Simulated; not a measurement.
## A table of calculated 17O parameters

Method: Kohn–Sham DFT, PBE, plane waves and PAW, scalar-relativistic, 420 eV cutoff. Q = -25.58 mb (Pyykkö 2018), I = 5/2. The cells come from the COD and the Materials Project (computed, not necessarily observed phases), with the atoms as given or relaxed (PBE, cell held). Calculated pressures reach 3 GPa in size and forces 0.4 eV/Å in them. Spin–orbit coupling is left out, which moves gradients at and beside heavy atoms (Au, Ba, La) by some per cent and at some sites by far more. At most two sites a crystal are listed; metals, magnetic cells and gradients under 0.03 × 10²¹ V/m² (0.12 where the gap is under 1 eV) that symmetry doesn't force to zero are left out, and those under about 0.1 are uncertain even in sign.

```
       crystal  space group                                                          first shell of O  C_Q (MHz)     η
       CaScBO4         Pnma                   1 B at 1.38 Å; also 3 Ca at 2.31–2.68 Å, 1 Sc at 2.89 Å      -3.14  0.87
       CdHC2O3       P2_1/c                                   1 C at 1.26 Å; also 2 Cd at 2.43–2.55 Å       8.19  0.52
    Sr4Nb3PO14           P1                 2 Nb at 1.92–2.17 Å, angle 163°; also 2 Sr at 2.80–2.99 Å      -1.45  0.35
    Sr4Nb3PO14           P1                 2 Nb at 1.96–2.16 Å, angle 158°; also 2 Sr at 2.63–2.97 Å      -2.29  0.19
       CaScBO4         Pnma                        1 B at 1.39 Å, 1 Sc at 2.16 Å; also 2 Ca at 2.42 Å      -3.24  0.89
    BaCaLaSbO6          P-1  1 Sb at 2.01 Å, 1 La at 2.36 Å; also 2 Ba at 2.65–3.02 Å, 1 Ca at 2.92 Å      -4.58  0.38
    MgSb2P2O10           P1                                 1 P at 1.52 Å, 1 Mg at 2.05 Å, angle 126°      -5.56  0.52
       CdHC2O3       P2_1/c                         1 C at 1.26 Å, 1 Cd at 2.26 Å; also 1 H at 1.84 Å       6.65  0.87
   Ba2MgC6N6O6          R-3       1 C at 1.30 Å, 1 Mg at 2.12 Å, angle 125°; also 2 Ba at 2.86–2.91 Å      -7.49  0.94
MgAu4Se4Cl4O12           P1                                1 Se at 1.77 Å, 1 Au at 2.03 Å, angle 120°      -8.71  0.69
MgAu4Se4Cl4O12           P1           1 Se at 1.80 Å, 1 Au at 2.03 Å, angle 107°; also 1 Au at 3.20 Å       9.82  0.56
       MgCl2O8       P2_1/c                                1 Cl at 1.46 Å, 1 Mg at 2.07 Å, angle 139°      -12.3  0.08
       MgCl2O8       P2_1/c                                1 Cl at 1.47 Å, 1 Mg at 2.08 Å, angle 139°      -12.3  0.09
    BaCaLaSbO6          P-1       1 Sb at 2.03 Å, 1 La at 2.39 Å, 1 Ca at 2.45 Å; also 1 Ba at 2.73 Å      -4.73  0.20
    MgSb2P2O10           P1                             1 P at 1.58 Å, 1 Mg at 2.13 Å, 1 Sb at 2.21 Å      -6.66  0.61
```

By the number of first neighbours, |C_Q| spans 3.1 to 8.2 MHz with 1, 1.5 to 12 MHz with 2, 4.7 to 6.7 MHz with 3.

Where η is near 1 the sign of C_Q means little.

Run times: 8 timed runs behind this (inputs of 15 to 28 atoms) took 89 s to 19 min of wall time each (median 4.4 min), on 1 to 2 threads of Arm Neoverse N1 or Intel Xeon at 2.5 GHz (Skylake/Cascade Lake). Launch command of the longest: `dft run input.yaml --threads 2 --pin off --max-ram 5120MiB --backend cpu --events-out ev --progress --plain --runs-dir out`. The hosts were shared, and the program was a development build.
